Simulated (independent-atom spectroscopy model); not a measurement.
## Ion backscattering of NaLaTa₂O₇

Material: NaLaTa₂O₇, density 6.308 g/cm³ (from a DFT-relaxed cell). Calculated for a thin film: kinematic factor at the mean atomic weight, Rutherford cross section in the laboratory frame with L'Ecuyer screening, area = atoms × cross section. Energy loss, isotope splitting and nuclear resonances are left out, resolution is ideal, and atoms about as light as the ion give no peak.

Conditions: 2 MeV ⁴He ions, scattering angle 165°.

| energy (keV) | assignment | relative intensity | kinematic factor | cross section (b/sr) |
| --- | --- | --- | --- | --- |
| 732 | O | 3.8 | 0.3659 | 0.0757 |
| 1001 | Na | 1.1 | 0.5007 | 0.153 |
| 1786 | La | 30.6 | 0.8929 | 4.30 |
| 1833 | Ta | 100.0 | 0.9167 | 7.03 |

Problem. How do the shares of the listed intensity compare with the atomic fractions?

Solution. Ta: 73.8 % of the intensity, 18.2 % of the atoms; La: 22.6 % of the intensity, 9.1 % of the atoms; O: 2.8 % of the intensity, 63.6 % of the atoms; Na: 0.8 % of the intensity, 9.1 % of the atoms. The Rutherford cross section grows roughly as Z².
